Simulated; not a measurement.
**Structure relaxation, P**

The start is a randomly generated symmetric cell of P (space group No. 35). A full variable-cell relaxation at zero pressure is run with PBE (plane waves to 420 eV, PAW, scalar-relativistic). First-step values are on the input's coarse k-mesh.

Input (later rounds restart from its end on a renewed k-mesh):
Input:
```yaml
crystal:
  lattice:
    - [2.7153789, -4.4330717, 0]
    - [2.7153789, 4.4330717, 0]
    - [0, 0, 2.8979131]
  atoms:
    - { symbol: P, position: [0.34448707, 0.65551293, 0.83921656] }
    - { symbol: P, position: [0.65551293, 0.34448707, 0.83921656] }
    - { symbol: P, position: [0, 0.5, 0.2852975] }
    - { symbol: P, position: [0.5, 0, 0.2852975] }
basis: { ecutwfc: 420, ecutrho_ratio: 4, xc_grid: 2, fft_grid_basis: typed }
kpoints: { mp_grid: { grid: [5, 5, 8] } }
hamiltonian:
  xc: pbe
  dispersion: none
  pseudopotentials: { kind: paw }
scf: { occupations: { method: fermi_dirac, width: 0.05 } }
relax: { f_tol: 0.01, max_steps: 100, cell: { stress_tol: 0.02 } }
output: { forces: true, stress: true }
```

```json
{
  "initial_pressure": "+28 GPa (positive: the cell is compressed)",
  "outcome": "The space group goes from Cmm2 (No. 35) to Pm-3m (No. 221); the end is AFLOW prototype A_cP1_221_a (A_h), with 1 atom in the primitive cell",
  "energy_released": "0.82 to 0.84 eV/atom (the two k-meshes of the run give this range)",
  "volume_change": "-15.8 %, from 17.44 to 14.69 Å³/atom",
  "Shortest distances (start → end)": "The closest pairs of elements (up to four, under 3.6 Å), start → end: P–P 2.05 → 2.44 Å",
  "optimiser_moves": "48"
}
```

Relaxed structure:

Space group Pm-3m (No. 221); a = 2.4491 Å, b = 2.4491 Å, c = 2.4491 Å, α = 90.00°, β = 90.00°, γ = 90.00°

```json
[
 {"atom": "P", "site": "1b", "symmetry": "m-3m", "x": "0.5000", "y": "0.5000", "z": "0.5000"}
]
```

Final values are on a 19×19×19 k-mesh of the relaxed cell. No spin polarisation in the result. The relaxed primitive cell holds an odd number of electrons. A magnetic state may lie lower.

The run could not lose the symmetry of its start: the end is stationary, and may be a saddle point rather than a minimum.

The relaxed structure here is a generated cell of P: the first start was made by a random draw of sites in a space group, and the end was not matched to a known phase here, so it may be hypothetical. Known forms of P include space group No. 64.
